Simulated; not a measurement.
An input:

Input:
```yaml
crystal:
  lattice:
    - [4.9704400844, 0.0, 0.0]
    - [-2.4852200422, 4.3045273811, 0.0]
    - [0.0, 0.0, 8.1129113615]
  atoms:
    - { symbol: Rb, position: [0.3333333333, 0.6666666667, 0.25] }
    - { symbol: Rb, position: [0.6666666667, 0.3333333333, 0.75] }
kpoints:
  mp_grid: { grid: [10, 10, 5] }
basis: { xc_grid: 2 }
hamiltonian:
  xc: pbesol
  pseudopotentials: { kind: paw }
scf:
  occupations: { method: gaussian, width: 0.1 }
relax:
  f_tol: 0.01
  max_steps: 60
  cell: { stress_tol: 0.004 }
output: { eigenvalues: true }
```

How many symmetry operations and irreducible k-points will the run report?

24 operations, 42 of 500 k-points.

With a cutoff of 420 eV, how many plane waves at Γ?

3405.

It took roughly 18 core-seconds on shared server cores.

Space group P6_3/mmc (hcp (Mg type)). The first step of the workflow began from a Materials Project structure, measured or hypothetical; the Crystallography Open Database copy checked does not list it. It is not the phase usual at ambient conditions (space group No. 229). Symmetry was held in the PBEsol relaxation; its stability against distortions is not shown here.

Potentials: the later of the program's two PAW sets.

The program is a plane-wave DFT code.
